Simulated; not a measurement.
Values for one crystal, relaxed and computed with an electronic-structure code at the r²SCAN level (PAW); other levels are named.

* **Volume per atom**: 29.46 Å³
* **Band gap**: 1.50 eV (indirect)
* **Hole effective mass, band 2 of 3 at the edge**: 0.35 along [100], 0.35 along [110], 0.84 along [111] (mₑ)
* **Gap with spin–orbit coupling**: 1.29 eV
* **Elastic constants (relaxed ions, GPa)**: C11 = 86.2, C12 = 40.6, C44 = 41.3
* **Formation energy from the elements (no fitted shifts)**: -0.27 eV/atom
* **Hole effective mass, band 3 of 3 at the edge**: 0.11 along [100], 0.084 along [110], 0.078 along [111] (mₑ)

Problem. Pick the material that matches.
A) Mg2Si, fluorite or antifluorite type
B) AlSb, zinc blende
C) GeTe, R3m (Ge on 3a, Te on 3a)
D) Sb2Te3, R-3m (Sb on 6c, Te on 3a, Te on 6c)

Solution. B, AlSb, zinc blende

Space group F-43m (zinc blende). The r²SCAN relaxation kept the symmetry of its start; of distortions, only those at the zone centre were tested. The references are the lowest solids computed at this level, not always the standard phases. Scalar-relativistic: spin–orbit coupling is off unless named, which matters more the heavier the elements.

Potentials: the later of the program's two PAW sets.
